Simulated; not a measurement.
Rb$_{2}$LiYBr$_{6}$:
```
CELL_PARAMETERS angstrom
      0.00000     5.30124     5.30124
      5.30124     0.00000     5.30124
      5.30124     5.30124     0.00000
ATOMIC_POSITIONS crystal
  Rb 0.75000 0.75000 0.75000
  Rb 0.25000 0.25000 0.25000
  Li 0.50000 0.50000 0.50000
  Y  0.00000 0.00000 0.00000
  Br 0.74404 0.25596 0.25596
  Br 0.25596 0.74404 0.74404
  Br 0.25596 0.74404 0.25596
  Br 0.74404 0.25596 0.74404
  Br 0.25596 0.25596 0.74404
  Br 0.74404 0.74404 0.25596
```

x, y and z are the axes in which the lattice vectors are written.

**Question.** Give the high-frequency dielectric tensor and the Born effective charge tensors of the independent atoms from DFPT, the unnamed program at the LDA level (PAW).

**Answer.** 
ε∞:
```
3.53  0.00  0.00
0.00  3.53  0.00
0.00  0.00  3.53
```
Z* of atom 1 (Rb), rows: field, columns: displacement, in e:
```
1.32  0.00  0.00
0.00  1.32  0.00
0.00  0.00  1.32
```
Z* of atom 3 (Li), rows: field, columns: displacement, in e:
```
1.45  0.00  0.00
0.00  1.45  0.00
0.00  0.00  1.45
```
Z* of atom 4 (Y), rows: field, columns: displacement, in e:
```
3.64  0.00  0.00
0.00  3.64  0.00
0.00  0.00  3.64
```
Z* of atom 5 (Br), rows: field, columns: displacement, in e:
```
-2.15   0.00   0.00
 0.00  -0.85   0.00
 0.00   0.00  -0.85
```

Space group Fm-3m. The workflow started from a Materials Project entry (that database holds measured and hypothetical structures alike); the Crystallography Open Database copy checked does not list it. Its standing as an ambient phase is unchecked. The LDA relaxation kept the symmetry of its start; phonons on a q-mesh show weakly imaginary modes. No spin polarisation was allowed. Spin–orbit coupling is left out wherever it is not named.

Potentials: the later of the program's two PAW sets.
